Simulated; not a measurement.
MgCO₃:
Space group R-3c, hexagonal axes (No. 167); a = 4.649 Å, b = 4.649 Å, c = 14.930 Å, α = 90.00°, β = 90.00°, γ = 120.00°

```json
[
 {"atom": "Mg", "site": "6b", "symmetry": "-3.", "x": "0.0000", "y": "0.0000", "z": "0.0000"},
 {"atom": "C", "site": "6a", "symmetry": "32", "x": "0.0000", "y": "0.0000", "z": "0.2500"},
 {"atom": "O", "site": "18e", "symmetry": ".2", "x": "0.2772", "y": "0.2772", "z": "0.7500"}
]
```
(The calculation used a cell of 10 atoms; values per cell refer to that cell.)

Relaxed at zero pressure with the unnamed program at the PBEsol level (PAW).

Q: The volume is raised by 9 % and shape and atoms relax at that volume. What pressure results, and how do the axes share the change?

A: -7.5 GPa; a 2.0 %, b 2.0 %, c 4.7 %; the energy rises by 21 meV/atom.

Q: Give the new structure.

A: 
Space group R-3c, hexagonal axes (No. 167); a = b = 4.743 Å, c = 15.635 Å, α = β = 90.00°, γ = 120.00°

| atom | site | symmetry | x | y | z |
|---|---|---|---|---|---|
| Mg | 6b | -3. | 0.0000 | 0.0000 | 0.0000 |
| C | 6a | 32 | 0.0000 | 0.0000 | 0.2500 |
| O | 18e | .2 | 0.2730 | 0.2730 | 0.2500 |

The phase is kept; no other phase was compared at this pressure.

The first step of the workflow began from a Materials Project structure, measured or hypothetical; the Crystallography Open Database files this formula in space group No. 167, but the cells were not matched. Whether it is the stable phase at ambient conditions was not checked. The PBEsol relaxation kept the symmetry of its start; its stability against distortions is not shown here.

Potentials: the later of the program's two PAW sets.
